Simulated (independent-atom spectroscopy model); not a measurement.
# X-ray reflectivity of SnO₂ / WSe₂ / Bi₂Se₃ / SiC

Calculated: specular X-ray reflectivity by Parratt recursion with Névot-Croce roughness and Henke factors; no beam divergence or background; θ is the grazing angle of incidence, not 2θ. Photon energy 10000 eV; layers from the top.

```
 layer  density (g/cm³)  thickness (nm)  roughness of its top (nm)
  SnO₂             6.07            2.46                       0.29
  WSe₂             8.49            42.4                       0.42
Bi₂Se₃             6.51            3.84                       0.53
   SiC             3.21       substrate                       0.18
```

```csv
θ (°),log₁₀ R
0.07,-0.01
0.09,-0.02
0.11,-0.02
0.13,-0.02
0.15,-0.03
0.17,-0.03
0.19,-0.04
0.21,-0.05
0.23,-0.06
0.25,-0.07
0.27,-0.10
0.29,-0.18
0.31,-0.59
0.33,-1.05
0.35,-0.97
0.37,-1.51
0.39,-1.38
0.41,-1.61
0.43,-1.92
0.45,-1.77
0.47,-2.09
0.49,-2.18
0.51,-2.18
0.53,-2.42
0.55,-2.43
0.57,-2.53
0.59,-2.73
0.61,-2.61
0.63,-2.77
0.65,-3.09
0.67,-2.79
0.69,-2.85
0.71,-3.42
0.73,-3.06
0.75,-2.89
0.77,-3.39
0.79,-3.50
0.81,-2.99
0.83,-3.18
0.85,-4.06
0.87,-3.24
0.89,-3.10
0.91,-3.70
0.93,-3.75
0.95,-3.20
0.97,-3.37
0.99,-4.25
1.01,-3.50
1.03,-3.30
1.05,-3.75
1.07,-4.06
1.09,-3.46
1.11,-3.52
1.13,-4.15
1.15,-3.83
1.17,-3.54
1.19,-3.81
1.21,-4.22
1.23,-3.76
1.25,-3.73
```

The reflectivity stays below one half from 0.31° on. Away from its ends the grid shows 13 minima deeper than 0.02 in log₁₀ R, and log₁₀ R is -3.7 at 1.25°. Above the critical angle this step would barely resolve the fastest fringes.
